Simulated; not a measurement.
## Relaxing CaZn3S4

Theory: DFT PBE, scalar-relativistic, plane waves, PAW. Run with 420 eV cutoff, 6×6×4 k-mesh, Gaussian smearing of 0.02 eV, no spin polarisation.

What was changed: 1 of 4 Zn sites taken by Ca, cell and atoms relaxed.

Command:

```bash
dft run input.yaml --threads 1 --pin off --max-ram 2560MiB --backend cpu --events-out ev --progress --plain --runs-dir out
```

Input:

```yaml
crystal:
  lattice:
    - [2.0426615964, 3.5379936676, 0.0]
    - [0.0, 0.0, 6.1409863461]
    - [6.1279847891, -3.5379936676, 0.0]
  atoms:
    - { symbol: Zn, position: [0.5, -0.0153813578, 0.8333333333] }
    - { symbol: Ca, position: [1.0, -0.0153813578, 0.3333333333] }
    - { symbol: Zn, position: [0.5, 0.4846186422, 0.1666666667] }
    - { symbol: Zn, position: [1.0, 0.4846186422, 0.6666666667] }
    - { symbol: S, position: [0.5, 0.3903813578, 0.8333333333] }
    - { symbol: S, position: [1.0, 0.3903813578, 0.3333333333] }
    - { symbol: S, position: [0.5, 0.8903813578, 0.1666666667] }
    - { symbol: S, position: [1.0, 0.8903813578, 0.6666666667] }
basis:
  ecutwfc: 420
kpoints:
  mp_grid: { grid: [6, 6, 4] }
hamiltonian:
  xc: pbe
scf:
  occupations: { method: gaussian, width: 0.02 }
output:
  forces: true
  stress: true
  eigenvalues: true
relax:
  adjacent_minimum: "off"
  f_tol: 0.015
  max_steps: 60
  cell: { stress_tol: 0.15 }
```

F is the free energy. Steps run on the plane waves of an earlier cell, but the last one, and at times one on the way, on a freshly chosen basis, so a repeated geometry can differ a little in energy.

Steps:

```
step F − F(1) (eV) largest force component (eV/Å) V (Å³/atom) P (GPa)
   1         0.0000                           2.259       22.190     2.47
   2        -0.8746                           0.626       22.749    -0.21
   3        -1.0332                           0.176       22.687    -0.11
   4        -1.0502                           0.121       22.710    -0.13
   5        -1.0546                           0.036       22.624     0.10
   6        -1.0553                           0.007       22.666     0.00
   7        -1.0565                           0.007       22.666     0.00
```

Relaxed structure:

```
CELL_PARAMETERS angstrom
1.98590 3.43968 0.00000
-0.02800 0.01616 6.47748
6.10395 -3.52412 -0.03725
ATOMIC_POSITIONS crystal
Zn 0.50000 0.99651 0.83173
Ca 0.00000 0.99801 0.33785
Zn 0.50000 0.50086 0.15729
Zn 0.00000 0.49909 0.67758
S 0.50000 0.36615 0.83224
S 0.00000 0.41716 0.33718
S 0.50000 0.85880 0.13208
S 0.00000 0.86342 0.69405
```

Symmetry: Pm, No. 6, monoclinic system. The conventional cell has a = 6.478 Å, b = 3.972 Å, c = 7.048 Å, α = 90.00°, β = 90.59°, γ = 90.00°. Zn (site symmetry m) has 4 S at 2.31 to 2.39 Å as nearest neighbours. Ca (site symmetry m) has 4 S at 2.61 to 2.72 Å as nearest neighbours. Around Zn (site symmetry m) lie 4 S at 2.33 to 2.44 Å. Around Zn (site symmetry m) lie 4 S at 2.36 to 2.45 Å. Around S (site symmetry m) lie 4 Zn at 2.39 to 2.44 Å. S (site symmetry m) has 3 Zn at 2.42 to 2.45 Å and 1 Ca at 2.72 Å as nearest neighbours. S (site symmetry m) has 2 Zn at 2.31 to 2.33 Å and 2 Ca at 2.61 Å as nearest neighbours. S (site symmetry m) has 3 Zn at 2.36 to 2.37 Å and 1 Ca at 2.67 Å as nearest neighbours.

The run converged. The run took 6.8 min on 1 thread of Arm Neoverse V2, with other jobs on the host, peak memory 0.66 GiB.